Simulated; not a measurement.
W:
```xyz
2
Lattice="4.1431 0.0000 0.0000 -2.0716 3.5880 0.0000 0.0000 0.0000 26.0000" Properties=species:S:1:pos:R:3 pbc="T T F"
W      0.0000     2.3920    13.0000
W      2.0716     1.1960    13.0000
```
The run is spin-polarised; directions of the spins, atom by atom: ↑ ↓.
The layer is periodic in x and y and isolated along z.

In-plane strain on the PBE-relaxed layer, atoms relaxed; PBE in a plane-wave PAW code. Strained cells keep their symmetry and size, so buckling under compression is not allowed; words on stability below refer to the unstrained layer.

```
strain x / y (%)  ΔE (meV/atom)  tension xx (N/m)  tension yy (N/m)
----------------  -------------  ----------------  ----------------
-4 / -4                     ___               ___               ___
-2 / -2                    26.9             -3.07             -3.07
-1 / 0                      1.7             -0.74             -0.65
0 / 0                       0.0              0.00              0.00
1 / 0                       ___               ___               ___
2 / 2                      23.0              2.34              2.34
4 / 4                      85.7              4.12              4.12
```

Fill in the missing entries.


- -4 / -4, ΔE (meV/atom): 114.8
- -4 / -4, tension xx (N/m): -6.93
- -4 / -4, tension yy (N/m): -6.93
- 1 / 0, ΔE (meV/atom): 1.6
- 1 / 0, tension xx (N/m): 0.69
- 1 / 0, tension yy (N/m): 0.60

Space group P6/mmm (flat honeycomb-type). The layer was typed in or built on a layer type; whether it exists free-standing was not checked. It is flat by the symmetry kept. The cell was relaxed with PBE under the symmetry of its start, as lowered by the spin order; whether a distortion lowers the energy is not shown. The final state is antiferromagnetic, the lowest in energy of the four magnetic orders run, not a proven ground state. Spin–orbit coupling is left out wherever it is not named.

Potentials: the later of the program's two PAW sets.
